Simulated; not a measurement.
With the unnamed program at the r²SCAN level (PAW), InGaSbAs in the orthorhombic phase (Pmm2; In on 1a, As on 1b, Ga on 1d, Sb on 1c) relaxes to a = 4.298 Å, b = 4.335 Å, c = 6.157 Å. In has 4 nearest neighbours from 2.65 Å (tetrahedral); As has 4 nearest neighbours from 2.53 Å (tetrahedral); Ga has 4 nearest neighbours from 2.53 Å (tetrahedral); Sb has 4 nearest neighbours from 2.64 Å (tetrahedral).

Electronic character: no gap, with almost no states at the Fermi level (zero-gap or semimetallic).

The bulk modulus is 54.2 GPa. Bader charges are In +0.66, As -0.77, Ga +0.58, Sb -0.48 e.

The start of the workflow was typed in or built on a structure type; neither database checked (COD, Materials Project) lists it. Its standing as an ambient phase is unchecked. The r²SCAN relaxation kept the symmetry of its start; whether a distortion lowers the energy is not shown. Spin–orbit coupling is left out wherever it is not named.

Potentials: the earlier of the program's two PAW sets. The files were generated under PBE; for other functionals the program regenerates the frozen cores, and for LDA and PBEsol the local potential too.
